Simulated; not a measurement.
Relaxed YN (rock salt):

```
CELL_PARAMETERS angstrom
      0.00000     4.89567     4.89567
      2.44784     0.00000     2.44784
      2.44784     2.44784     0.00000
ATOMIC_POSITIONS crystal
  N  0.00000 0.00000 0.00000
  N  0.50000 0.00000 0.00000
  Y  0.25000 0.50000 0.50000
  Y  0.75000 0.50000 0.50000
```

Scan: atom 1 (N, nearest neighbour Y at 2.448 Å; its periodic images, 3.5 Å or more away, move with it) is displaced along Cartesian [111], direction (0.577, 0.577, 0.577) in Cartesian axes, by s. The other atoms stay.

Level of theory: r2SCAN (plane waves to 500 eV, PAW, scalar-relativistic). k mesh 9×9×9 (Γ-centred), Fermi-Dirac smearing 0.05 eV. F∥ is the force on the atom along that direction. YN is run without spin polarisation. YN was relaxed with its symmetry unable to fall.

| s (Å) | F∥ (eV/Å) |
|---|---|
| -0.490 | 2.649 |
| -0.392 | 2.125 |
| -0.294 | 1.576 |
| -0.196 | 1.030 |
| -0.098 | 0.504 |
| 0.000 | 0.000 |
| 0.098 | -0.504 |
| 0.196 | -1.030 |
| 0.294 | -1.576 |
| 0.392 | -2.125 |
| 0.490 | -2.649 |

**Question.** What is the force constant k = d²E/ds² of this move at s = 0?

**Answer.** 5.11 eV/Å². The forces along the line at the two nearest points give (0.504 − (-0.504)) / (2·0.098) = 5.14 eV/Å²; the next pair corrects for the finite step.

(For displaced atoms, the force is minus the slope of the energy, and its curvature is a force constant, which sets phonon frequencies.)
